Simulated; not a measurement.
Li:
```yaml
crystal:
  lattice:
    - [3.05407, 0.00000, 0.00000]
    - [-1.52703, 2.64490, 0.00000]
    - [0.00000, 0.00000, 5.00393]
  atoms:
    - { symbol: Li, position: [0.33333, 0.66667, 0.25000] }
    - { symbol: Li, position: [0.66667, 0.33333, 0.75000] }
```

Relaxed with PBE. Special points in fractions of this cell's reciprocal vectors: Γ (0.000, 0.000, 0.000); M (0.500, 0.000, 0.000); K (0.333, 0.333, 0.000); A (0.000, 0.000, 0.500); L (0.500, 0.000, 0.500); H (0.333, 0.333, 0.500).

Task: List the band energies nearest the Fermi level at these points for the unnamed program at the PBE level (PAW).

Result: In eV from the Fermi level; about four levels below and three above (degenerate sets whole), none deeper than 8.9 eV; … stands for higher levels left out; points with the same levels are listed once.

```tsv
k	below	above
Γ	-3.58 -0.03	2.89 12.52 12.52
M	-0.08	1.04 4.69 5.84
K	–	1.30 2.24 2.24
A	-2.46 -2.46	7.94 7.94 …
L	–	0.69 0.69 3.50 3.50
H	–	2.18 2.18 2.77 2.77
```

Space group P6_3/mmc (hcp (Mg type)). The first step of the workflow began from a Materials Project structure, measured or hypothetical; the Crystallography Open Database files this formula in space group No. 194, but the cells were not matched. It is not the phase usual at ambient conditions (space group No. 229). Symmetry was held in the PBE relaxation; whether a distortion lowers the energy is not shown.

Potentials: the later of the program's two PAW sets.
